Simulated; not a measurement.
NiO (CsCl type, space group No. 221) at seven volumes, the unnamed program at the HSE06 level (PAW), scaled uniformly. One row is withheld.

```json
[
 {"V (Å³/atom)": "7.469", "P (GPa)": "27.93"},
 {"V (Å³/atom)": "7.715", "P (GPa)": "17.00"},
 {"V (Å³/atom)": "7.961", "P (GPa)": "7.78"},
 {"V (Å³/atom)": "8.208", "P (GPa)": "0.01"},
 {"V (Å³/atom)": "8.454", "P (GPa)": "-6.52"},
 {"V (Å³/atom)": "8.700", "P (GPa)": "-12.05"},
 {"V (Å³/atom)": "8.946", "P (GPa)": "?"}
]
```

### Question
Fit the shown pressures and predict the withheld one.

### Answer
P = (3/2)B₀(x^(7/2) − x^(5/2))[1 + (3/4)(B′ − 4)(x − 1)] with x = (V₀/V)^(2/3). Least squares on the six rows gives V₀ = 8.208 Å³/atom, B₀ = 237 GPa, B′ = 4.68. At V = 8.946, x = 0.9442 and P = -16.69 GPa. The run itself gave -16.69 GPa.

Space group Pm-3m (CsCl type). The cell is a constructed one: a structure type filled with these elements; neither database checked (COD, Materials Project) lists it. It is not the phase usual at ambient conditions (space group No. 225). Symmetry was held in the HSE06 relaxation; whether a distortion lowers the energy is not shown. The workflow began spin-polarised and lost its moments; the HSE06 runs were then done without moments, so a magnetic state at this level may lie lower and have another equation of state. The cell computed holds one magnetic atom, so no antiferromagnetic order was within reach. The hybrid run found no gap on its 9 × 9 × 9 k-mesh.

Potentials: the later of the program's two PAW sets.
